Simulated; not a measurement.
TiPbO3 (cubic perovskite, Pm-3m), a = b = c = 3.9356 Å, α = β = γ = 90.00°.

Relaxed with r²SCAN.

Problem. Decompose the optical modes at the zone centre into irreducible representations, and say which are infrared and Raman allowed.

Solution. Point group m-3m: Γ_opt = 3T1u + T2u. Infrared: T1u. Raman: none.

Problem. Assign frequencies (DFPT, r²SCAN in a plane-wave PAW code; without the LO–TO term).

Solution. T1u 172i, T1u 102, T2u 242, T1u 485 cm⁻¹.

This is a known high-temperature phase of the composition, computed here at zero pressure and temperature. The r²SCAN relaxation kept the symmetry of its start. At this level the phase is dynamically unstable (imaginary phonons). No spin polarisation was allowed. Spin–orbit coupling is left out wherever it is not named.

Potentials: the earlier of the program's two PAW sets.
